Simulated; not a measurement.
NiAu:
```
CELL_PARAMETERS angstrom
      2.83914     0.00000     0.00000
      0.00000     2.83914     0.00000
      0.00000     0.00000     6.80972
ATOMIC_POSITIONS crystal
  Au 0.00000 0.50000 0.34492
  Au 0.50000 0.00000 0.65508
  Ni 0.00000 0.50000 0.90698
  Ni 0.50000 0.00000 0.09302
```
The run is spin-polarised; directions of the spins, atom by atom: 0 0 ↑ ↑.

Relaxed with PBEsol.

Which orbitals make up the states near the Fermi level in DFT-PBEsol with PAW potentials?

Within 0.5 eV of the Fermi level: Ni 3d 82 %, Au 5d 7 %. Projections are on Löwdin-orthogonalised atomic valence shells; empty p or d shells of many metals are not among them.

Tabulate the density of states.

States/eV per cell of 4 atoms, in 0.25 eV bins, energy from the Fermi level.

```
E (eV)  total  Au 5d  Ni 3d  Au 6s
------  -----  -----  -----  -----
-7.85    0.56   0.05   0.01   0.31
-7.60    0.70   0.11   0.01   0.36
-7.35    0.95   0.23   0.02   0.44
-7.10    1.42   0.54   0.03   0.56
-6.85    2.72   1.56   0.09   0.75
-6.60    3.52   2.46   0.14   0.59
-6.35    4.22   3.21   0.18   0.48
-6.10    5.95   4.93   0.27   0.20
-5.85    3.98   3.24   0.20   0.14
-5.60    4.60   3.88   0.30   0.13
-5.35    3.68   2.96   0.31   0.15
-5.10    3.85   2.97   0.38   0.18
-4.85    6.61   5.43   0.63   0.21
-4.60    5.42   4.27   0.74   0.12
-4.35    7.60   5.75   1.20   0.18
-4.10    8.16   6.21   1.37   0.20
-3.85    6.27   4.70   0.98   0.24
-3.60    3.24   2.35   0.54   0.14
-3.35    3.00   1.99   0.79   0.08
-3.10    6.78   3.82   2.59   0.12
-2.85    8.41   3.33   4.53   0.15
-2.60    6.61   1.75   4.21   0.18
-2.35    4.96   1.38   2.95   0.19
-2.10    5.26   1.69   3.02   0.18
-1.85    5.70   1.84   3.44   0.14
-1.60    5.83   1.51   3.95   0.13
-1.35    7.24   1.35   5.50   0.16
-1.10    8.28   1.33   6.51   0.19
-0.85    9.72   1.08   8.16   0.18
-0.60    9.35   0.77   8.21   0.14
-0.35    7.48   0.52   6.54   0.14
-0.10    4.34   0.32   3.59   0.16
0.15     3.45   0.25   2.71   0.17
0.40     1.79   0.18   1.04   0.20
0.65     1.52   0.17   0.69   0.22
0.90     1.39   0.15   0.53   0.24
1.15     1.29   0.14   0.42   0.24
1.40     1.20   0.12   0.34   0.23
1.65     1.13   0.10   0.28   0.23
1.90     1.06   0.09   0.23   0.21
2.15     1.01   0.08   0.19   0.19
2.40     0.94   0.07   0.16   0.18
2.65     0.84   0.06   0.12   0.16
2.90     0.86   0.05   0.11   0.16
3.15     0.84   0.05   0.10   0.16
3.40     0.81   0.04   0.08   0.16
3.65     0.80   0.04   0.08   0.16
3.90     0.77   0.03   0.07   0.15
4.15     0.71   0.03   0.05   0.14
4.40     0.87   0.03   0.06   0.22
4.65     1.54   0.07   0.11   0.48
```

Space group P4/nmm. The start of the workflow was typed in or built on a structure type; neither database checked (COD, Materials Project) lists it. Whether it is the stable phase at ambient conditions was not checked. The cell keeps a stress of up to 0.3 GPa. The cell was relaxed with PBEsol under the symmetry of its start; whether a distortion lowers the energy is not shown. Magnetic state: ferromagnetic, the only order run, not a proven ground state. Scalar-relativistic: spin–orbit coupling is off unless named, which matters more the heavier the elements.

Potentials: the earlier of the program's two PAW sets. The files were generated under PBE; for other functionals the program regenerates the frozen cores, and for LDA and PBEsol the local potential too.
